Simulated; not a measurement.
Varying the input for TiRh₃

All trials start from this input:

```yaml
crystal:
  lattice:
    - [3.82597031, 0.0, 0.0]
    - [0.0, 3.82597031, 0.0]
    - [0.0, 0.0, 3.82597031]
  atoms:
    - { symbol: Ti, position: [0.0, 0.0, 0.0] }
    - { symbol: Rh, position: [0.5, 0.5, 0.0] }
    - { symbol: Rh, position: [0.5, 0.0, 0.5] }
    - { symbol: Rh, position: [0.0, 0.5, 0.5] }
basis:
  ecutwfc: 420
kpoints:
  mp_grid: { grid: [4, 4, 4] }
hamiltonian:
  xc: pbe
scf:
  occupations: { method: gaussian, width: 0.1 }
output:
  forces: true
  stress: true
  eigenvalues: true
```

Command:

```bash
dft run input.yaml --threads 1 --pin off --max-ram 1331MiB --backend cpu --events-out ev --progress --plain --runs-dir out
```

The run converges in 6 SCF iterations on 10 irreducible k-points: pressure 3.92 GPa, no gap.

Settings here are deliberately varied, not converged. Each trial's input is given as a difference from the reference's; energies are extrapolated to zero smearing where there is one, and pressure is positive in compression. Charged cells sit in a uniform background, and their pressures hang on that convention.

Trial 1 (volume scaled):

```diff
 crystal:
   lattice:
-    - [3.82597031, 0.0, 0.0]
-    - [0.0, 3.82597031, 0.0]
-    - [0.0, 0.0, 3.82597031]
+    - [3.7768808668, 0.0, 0.0]
+    - [0.0, 3.7768808668, 0.0]
+    - [0.0, 0.0, 3.7768808668]
 basis:
+  ecutrho_ratio: 2
 scf:
-  occupations: { method: gaussian, width: 0.1 }
+  occupations: { method: gaussian, width: 0.0048 }
+  max_iter: 81
```

The run converges in 6 SCF iterations on 10 irreducible k-points: energy 29.3 meV per atom above the reference, pressure 14.44 GPa, no gap. It warns that the density cutoff lies under the recommended one.

Trial 2 (atom left out):

```diff
 crystal:
   atoms:
-    - { symbol: Rh, position: [0.5, 0.5, 0.0] }
+total_charge: 2
 basis:
+  ecutrho_ratio: 4
 kpoints:
-  mp_grid: { grid: [4, 4, 4] }
+  mp_grid: { grid: [2, 2, 2] }
 scf:
-  occupations: { method: gaussian, width: 0.1 }
+  occupations: { method: cold }
+  convergence: { dr2_threshold: "1e-9 eV" }
 output:
-  stress: true
+  stress: false
```

The run converges in 15 SCF iterations on 6 irreducible k-points: no gap.

Trial 3:

```diff
 basis:
-  ecutwfc: 420
+  ecutwfc: "9 Ha"
 scf:
+  lower_state_search: "off"
+  mixing: { ndim: 6, preconditioner: kerker_dos, globalisation: backtrack }
+  initial_density: { chi_scale: 0, normalization: atom }
+  max_iter: 86
 output:
-  forces: true
-  stress: true
+  forces: false
+  stress: false
```

The run converges in 14 SCF iterations on 10 irreducible k-points: energy 1.70 eV per atom above the reference, no gap. It warns that the cutoff lies under the recommended one, 420 eV for these potentials.

Trial 4:

```diff
 crystal:
+  cell: [4, 4, 4]
 basis:
-  ecutwfc: 420
+  ecutwfc: "16 Ry"
+  ecutrho_ratio: 10
 kpoints:
+  band_path: { path: [[0, 0, 0], [0.5, 0, 0], [0.5, 0.5, 0.5]], npoints: 8 }
 hamiltonian:
+  hubbard: { sites: [{ species: Rh, l: d, u_eff: 2.2 }] }
 scf:
-  occupations: { method: gaussian, width: 0.1 }
+  occupations: { method: fixed }
+  max_iter: 3
+  convergence: { accept_max_iter: true }
```

The program refuses the input:

```text
Error: YAML parse error: error: line 11 column 3: unknown field `cell`, expected one of checkpoint, saddle_side, structure_sha256, lattice, periodic, space_group, setting, atoms, reduce_to_primitive, conventional_axes, supercell, defects, symmetry, host
```

Next try, without the unknown key:

```diff
 crystal:
-  cell: [4, 4, 4]
```

The program refuses the input:

```text
Error: inconsistent input (scf.occupations.method, magnetization): a σ = 0 step fill (method: fixed, or a smearing width below the step floor) cannot realise an odd electron count (63) without a locked total moment — the per-k integer fill puts the same N_el/2 bands in each spin channel …
```

Next try, with these keys changed back:

```diff
 scf:
-  occupations: { method: fixed }
+  occupations: { method: gaussian, width: 0.1 }
```

It warns that the printed bands weren't solved further after the SCF; that the cutoff lies under the recommended one, 420 eV for these potentials. The run stops unconverged after 3 SCF iterations (the limit was accepted, so it prints numbers of an unconverged density).

Next try, with these keys changed back:

```diff
 scf:
-  max_iter: 3
-  convergence: { accept_max_iter: true }
+  max_iter: 61
```

The run converges in 12 SCF iterations on 10 irreducible k-points: pressure 24.81 GPa (unreliable at so low a cutoff), no gap. It warns that the cutoff lies under the recommended one, 420 eV for these potentials; that the count of filled bands differs between k-points. Under a U the state reached may not be the lowest.

Trial 5:

```diff
 basis:
+  ecutrho_ratio: 2
 scf:
+  max_iter: 79
```

The run converges in 6 SCF iterations on 10 irreducible k-points: energy 0.51 meV per atom below the reference, pressure 3.93 GPa, no gap. It warns that the density cutoff lies under the recommended one.

Trial 6:

```diff
-basis:
-  ecutwfc: 420
+basis: {}
 hamiltonian:
+  hubbard: { sites: [{ species: Rh, l: d, u: 3.2, j: 0.32 }] }
 scf:
+  max_iter: 60
```

The run converges in 12 SCF iterations on 10 irreducible k-points: pressure 4.32 GPa, no gap. It warns that the count of filled bands differs between k-points.

Cost: 8 of the runs behind this (inputs of 3 to 4 atoms; 1 unconverged or failed) lasted 2.5 to 7.2 s of wall time each (median 4 s), on one thread (processor not recorded). Among them: PBE single point (5 runs, 3 to 4 atoms), 2.5 to 4.3 s each; PBE+U single point (2 runs, 4 atoms), 6.7 to 7.2 s each. This isn't a like-for-like benchmark. The program was a development build.
